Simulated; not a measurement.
K$_{2}$S:
```
K2S
1.0
    0.00000     3.70317     3.70317
    3.70317     0.00000     3.70317
    3.70317     3.70317     0.00000
K S
2 1
Direct
  0.75000   0.75000   0.75000
  0.25000   0.25000   0.25000
  0.00000   0.00000   0.00000
```

This is the r²SCAN-relaxed structure.

### Question
All from r²SCAN in a plane-wave PAW code, unless another level is named. Give the bulk modulus (Birch–Murnaghan fit).

### Answer
202 kbar.

### Question
Predict the highest zone-centre frequency (without LO–TO term).

### Answer
169 cm⁻¹.

Space group Fm-3m (anti-fluorite). The r²SCAN relaxation kept the symmetry of its start; of distortions, only those at the zone centre were tested.

Potentials: the later of the program's two PAW sets.
